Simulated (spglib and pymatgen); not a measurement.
Total pair distribution g(r) of the ideal crystal, all pairs weighted alike, broadened by a Gaussian of σ = 0.08 Å:

```
r (Å) | g(r)
      2.0 |  0.00
      2.1 |  0.01
      2.2 | ## 0.38
      2.3 | ################## 3.03
      2.4 | ############################## 5.09
      2.5 | ########### 1.81
      2.6 | #### 0.60
      2.7 | ############## 2.34
      2.8 | ############### 2.47
      2.9 | ### 0.55
      3.0 |  0.03
      3.1 |  0.00
      3.2 |  0.00
      3.3 |  0.00
      3.4 |  0.00
      3.5 |  0.00
      3.6 |  0.00
      3.7 | # 0.21
      3.8 | ############ 2.10
      3.9 | ########################## 4.38
      4.0 | ########### 1.92
      4.1 | # 0.18
      4.2 |  0.00
      4.3 |  0.01
      4.4 | ### 0.43
      4.5 | ################# 2.87
      4.6 | ######################## 4.10
      4.7 | ############ 2.00
      4.8 | ######## 1.30
      4.9 | ## 0.38
      5.0 |  0.02
      5.1 |  0.00
      5.2 |  0.00
      5.3 |  0.03
      5.4 | ## 0.40
      5.5 | ###### 1.08
      5.6 | #### 0.61
      5.7 |  0.07
      5.8 |  0.08
      5.9 | ###### 0.98
      6.0 | ################ 2.72
```

### Question
Which structure gives this pair distribution?
(A) CaF2, Pnma (No. 62), a = 5.9291 Å, b = 3.5636 Å, c = 6.9918 Å, α = β = γ = 90.00°
(B) CaF2, Fm-3m (No. 225), a = b = c = 5.5160 Å, α = β = γ = 90.00°
(C) NaF, Fm-3m (No. 225), a = b = c = 4.5718 Å, α = β = γ = 90.00°
(D) BaF2, Fm-3m (No. 225), a = b = c = 6.2257 Å, α = β = γ = 90.00°

### Answer
B, CaF2, Fm-3m (No. 225), a = b = c = 5.5160 Å, α = β = γ = 90.00°

Other candidates: BaF2, DFT-relaxed, Materials Project mp-1029; CaF2, DFT-relaxed, Materials Project mp-10464; NaF, DFT-relaxed, Materials Project mp-682.

Coordinates from mp-2741 of the Materials Project (computed, not measured). Worked out with spglib and pymatgen to 0.01 Å.
